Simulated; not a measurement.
ZnSnO$_{3}$ in space group R3c (No. 161; Zn on 6a, Sn on 6a, O on 18b) under volume change, HSE06 in a plane-wave PAW code, shape and atoms relaxed at each volume.

```
V (Å³/atom)  E − E(relaxed) (meV/atom)  P (GPa)  gap on the k-mesh (eV)
-----------  -------------------------  -------  ----------------------
10.215                            64.5    22.21                    3.93
10.551                            27.0    13.64                    3.69
10.888                             6.4     6.26                    3.44
11.225                             0.0    -0.06                    3.19
11.562                             5.9    -5.44                    2.95
11.898                            22.2    -9.95                    2.71
12.235                            47.2   -13.59                    2.47
```

Task: What does a third-order Birch–Murnaghan fit give for V₀, B₀ and B′?

Result: V₀ = 11.22 Å³/atom, B₀ = 192 GPa, B′ = 4.5.

Task: How does the gap respond to pressure near equilibrium?

Result: dE_g/d ln V ≈ -8.1 eV, so dE_g/dP = −(dE_g/d ln V)/B₀ ≈ 42 meV/GPa (for the gap sampled on this mesh).

Symmetry was held in the HSE06 relaxation. Scalar-relativistic: spin–orbit coupling is off unless named, which matters more the heavier the elements.

Potentials: the later of the program's two PAW sets.
